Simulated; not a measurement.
# Varying the input for ZrOs$_{3}$

The reference input for the program (plane-wave DFT with PAW):

```yaml
crystal:
  lattice:
    - [3.996587, 0.0, 0.0]
    - [0.0, 3.996587, 0.0]
    - [0.0, 0.0, 3.996587]
  atoms:
    - { symbol: Zr, position: [0.0, 0.0, 0.0] }
    - { symbol: Os, position: [0.5, 0.5, 0.0] }
    - { symbol: Os, position: [0.5, 0.0, 0.5] }
    - { symbol: Os, position: [0.0, 0.5, 0.5] }
basis:
  ecutwfc: 420
kpoints:
  mp_grid: { grid: [4, 4, 4] }
hamiltonian:
  xc: pbe
scf:
  occupations: { method: gaussian, width: 0.1 }
output:
  forces: true
  stress: true
  eigenvalues: true
```

Command:

```bash
dft run input.yaml --threads 1 --pin off --max-ram 1331MiB --backend cpu --events-out ev --progress --plain --runs-dir out
```

The run converges in 6 SCF iterations on 10 irreducible k-points: pressure -1.44 GPa, no gap.

These settings were drawn at random to show what each does; none of the numbers is a converged property of the crystal. Each trial's input is given as a difference from the reference's; energies are extrapolated to zero smearing where there is one, and pressure is positive in compression. Charged cells sit in a uniform background, and their pressures hang on that convention.

Problem. Trial 1:

```diff
 hamiltonian:
-  xc: pbe
+  xc: pbesol
```

What does the program give?

Solution. The run converges in 6 SCF iterations on 10 irreducible k-points: pressure -10.06 GPa, no gap.

Problem. Trial 2:

```diff
 basis:
-  ecutwfc: 420
+  ecutwfc: "19 Ha"
 scf:
+  mixing: { preconditioner: local_kerker }
+  initial_density: { chi_scale: 0, normalization: atom }
+  max_iter: 93
```

What does the program give?

Solution. The run converges in 8 SCF iterations on 10 irreducible k-points: energy 1.81 meV per atom below the reference, pressure -1.45 GPa, no gap.

Problem. Trial 3:

```diff
 kpoints:
-  mp_grid: { grid: [4, 4, 4] }
+  mp_grid: { grid: [4, 2, 2], shift: [0.25, 0.25, 0.25] }
```

What happens?

Solution. The run converges in 6 SCF iterations on 12 irreducible k-points: energy 34.8 meV per atom below the reference, pressure -2.08 GPa, no gap. It warns that the mesh lowers the symmetry.

Problem. Trial 4:

```diff
 crystal:
   atoms:
-    - { symbol: Os, position: [0.0, 0.5, 0.5] }
+total_charge: 0.1
 basis:
-  ecutwfc: 420
+  ecutwfc: 60
 scf:
-  occupations: { method: gaussian, width: 0.1 }
+  occupations: { method: fixed }
+  n_extra_bands: 3
+  max_iter: 62
+accuracy: low
```

What does the program give?

Solution. The program refuses the input:

```text
Error: inconsistent input (total_charge, scf.occupations.method): 0.1 gives a fractional electron count (43.900) which fixed/explicit occupations and the σ = 0 step fill (a smearing width below the step floor) cannot realise — use a smearing method with a finite width, such as fermi_dirac, or give a charge that leaves a whole count
```

Next try, with these keys changed back:

```diff
 scf:
-  occupations: { method: fixed }
+  occupations: { method: gaussian, width: 0.1 }
```

The run converges in 12 SCF iterations on 18 irreducible k-points: pressure -331 GPa (with the neutralising background of the charged cell) (unreliable at so low a cutoff), no gap. It warns that the cutoff lies under the recommended one, 420 eV for these potentials.

Problem. Trial 5 (volume scaled):

```diff
 crystal:
   lattice:
-    - [3.996587, 0.0, 0.0]
-    - [0.0, 3.996587, 0.0]
-    - [0.0, 0.0, 3.996587]
+    - [3.7316199509, 0.0, 0.0]
+    - [0.0, 3.7316199509, 0.0]
+    - [0.0, 0.0, 3.7316199509]
 scf:
-  occupations: { method: gaussian, width: 0.1 }
+  occupations: { method: methfessel_paxton, width: 0.28 }
+  max_iter: 100
```

What happens?

Solution. The run converges in 6 SCF iterations on 10 irreducible k-points: energy 652 meV per atom above the reference, pressure 86.42 GPa, no gap.

Problem. Trial 6:

```diff
 basis:
-  ecutwfc: 420
+  ecutwfc: 280
 kpoints:
-  mp_grid: { grid: [4, 4, 4] }
+  mp_grid: { grid: [2, 2, 2], shift: [0.5, 0.5, 0] }
 scf:
+  mixing: { preconditioner: none }
+  initial_density: { chi_scale: 0, normalization: atom }
+  max_iter: 80
+  convergence: { dr2_threshold: "1e-8 eV" }
```

What does the program give?

Solution. The run converges in 11 SCF iterations on 2 irreducible k-points: energy 185 meV per atom above the reference, pressure -3.36 GPa, no gap. It warns that the cutoff lies under the recommended one, 420 eV for these potentials; that the SCF threshold is loose for the stress; that the mesh lowers the symmetry.

Problem. Trial 7 (volume scaled):

```diff
 crystal:
   lattice:
-    - [3.996587, 0.0, 0.0]
-    - [0.0, 3.996587, 0.0]
-    - [0.0, 0.0, 3.996587]
+    - [3.981878785, 0.0, 0.0]
+    - [0.0, 3.981878785, 0.0]
+    - [0.0, 0.0, 3.981878785]
 basis:
-  ecutwfc: 420
+  ecutwfc: "30 Ry"
 kpoints:
-  mp_grid: { grid: [4, 4, 4] }
+  mp_grid: { grid: [2, 2, 2] }
+dielectric:
+  field_mesh: kpoints
```

What does the program give?

Solution. The program refuses the input:

```text
Error: dielectric: with output.stress: true / relax.cell: / md.ensemble: npt_langevin / elastic: — a dielectric run assembles no stress — the request is not carried onto its reference SCF, so the run would end without the tensor the deck asked for; drop the stress request and compute the stress in a separate scf run of the same crystal
```

Next try, with these keys changed back:

```diff
-dielectric:
-  field_mesh: kpoints
```

The run converges in 6 SCF iterations on 4 irreducible k-points: energy 211 meV per atom below the reference, pressure -2.86 GPa, no gap. It warns that the cutoff lies under the recommended one, 420 eV for these potentials.

Problem. Trial 8:

```diff
 hamiltonian:
-  xc: pbe
+  xc: blyp
```

What happens?

Solution. The run converges in 7 SCF iterations on 10 irreducible k-points: pressure 10.30 GPa, no gap.

Problem. Trial 9:

```diff
 basis:
-  ecutwfc: 420
+  ecutwfc: 500
 kpoints:
-  mp_grid: { grid: [4, 4, 4] }
+  mp_grid: { grid: [2, 2, 2] }
+  band_path: { path: [VBM, CBM], npoints: 5 }
 scf:
-  occupations: { method: gaussian, width: 0.1 }
+  occupations: { method: gaussian, width: 0.21 }
```

How does this run end?

Solution. The run converges in 6 SCF iterations on 4 irreducible k-points: energy 206 meV per atom below the reference, pressure -5.74 GPa, no gap.

Problem. Trial 10:

```diff
 scf:
-  occupations: { method: gaussian, width: 0.1 }
+  occupations: { method: fermi_dirac, width: 0.039 }
+accuracy: high
```

What happens?

Solution. The run converges in 8 SCF iterations on 10 irreducible k-points: energy 0.22 meV per atom below the reference, pressure -1.45 GPa, no gap.

Problem. Trial 11:

```diff
 basis:
-  ecutwfc: 420
+  ecutwfc: "18 Ha"
 kpoints:
-  mp_grid: { grid: [4, 4, 4] }
+  mp_grid: { grid: [2, 2, 2], shift: [0.84, 0.32, 0.59] }
 hamiltonian:
+  hubbard: { sites: [{ species: Os, l: d, u_eff: 6.0 }], projectors: atomic }
 scf:
-  occupations: { method: gaussian, width: 0.1 }
+  occupations: { method: gaussian, width: 0.0052 }
```

What happens?

Solution. The run converges in 11 SCF iterations on 8 irreducible k-points: pressure -12.29 GPa, no gap. It warns that the count of filled bands differs between k-points; that the mesh lowers the symmetry. Under a U the state reached may not be the lowest.

Problem. Trial 12 (origin moved):

```diff
 crystal:
   atoms:
-    - { symbol: Zr, position: [0.0, 0.0, 0.0] }
-    - { symbol: Os, position: [0.5, 0.5, 0.0] }
-    - { symbol: Os, position: [0.5, 0.0, 0.5] }
-    - { symbol: Os, position: [0.0, 0.5, 0.5] }
+    - { symbol: Zr, position: [0.132, 0.623, 0.208] }
+    - { symbol: Os, position: [0.632, 1.123, 0.208] }
+    - { symbol: Os, position: [0.632, 0.623, 0.708] }
+    - { symbol: Os, position: [0.132, 1.123, 0.708] }
 hamiltonian:
-  xc: pbe
+  xc: pbesol
+  dispersion: none
 scf:
-  occupations: { method: gaussian, width: 0.1 }
+  occupations: { method: tetrahedron_uncorrected }
```

How does this run end?

Solution. The run converges in 6 SCF iterations on 10 irreducible k-points: pressure -8.89 GPa, no gap. It warns that the printed bands weren't solved further after the SCF.

Wall-clock times, where recorded: PBE single point (9 runs, 3 to 4 atoms), 2.3 to 32 s each; PBEsol single point (2 runs, 4 atoms), 4 to 4.4 s each; BLYP single point (4 atoms), 5.7 s; PBE+U single point (4 atoms), 5.8 s. They ran on one thread (processor not recorded). The times give a sense of scale, and aren't a controlled comparison. The program was a development build.
